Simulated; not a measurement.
Bi2S3:
Space group P-3m1 (No. 164); a = b = 3.996 Å, c = 9.551 Å, α = β = 90.00°, γ = 120.00°

```json
[
 {"atom": "Bi", "site": "2d", "symmetry": "3m.", "x": "0.3333", "y": "0.6667", "z": "0.1935"},
 {"atom": "S", "site": "1a", "symmetry": "-3m.", "x": "0.0000", "y": "0.0000", "z": "0.0000"},
 {"atom": "S", "site": "2d", "symmetry": "3m.", "x": "0.6667", "y": "0.3333", "z": "0.3442"}
]
```

Relaxed with PBEsol.

Problem. Decompose the optical modes at the zone centre into irreducible representations, and say which are infrared and Raman allowed.

Solution. Point group -3m: Γ_opt = 2A1g + 2A2u + 2Eg + 2Eu. Infrared: A2u, Eu. Raman: A1g, Eg.

Problem. Assign frequencies (DFPT, PBEsol in a plane-wave PAW code; without the LO–TO term).

Solution. Eg 43, A1g 80, Eu 119, Eg 201, Eu 217, A2u 234, A2u 251, A1g 261 cm⁻¹.

The cell is a constructed one: a structure type filled with these elements; neither database checked (COD, Materials Project) lists it. COD files the formula under space group No. 62. Whether it is the stable phase at ambient conditions was not checked. The PBEsol relaxation kept the symmetry of its start; whether a distortion lowers the energy is not shown. Scalar-relativistic: spin–orbit coupling is off unless named, which matters more the heavier the elements.

Potentials: the earlier of the program's two PAW sets. The files were generated under PBE; for other functionals the program regenerates the frozen cores, and for LDA and PBEsol the local potential too.
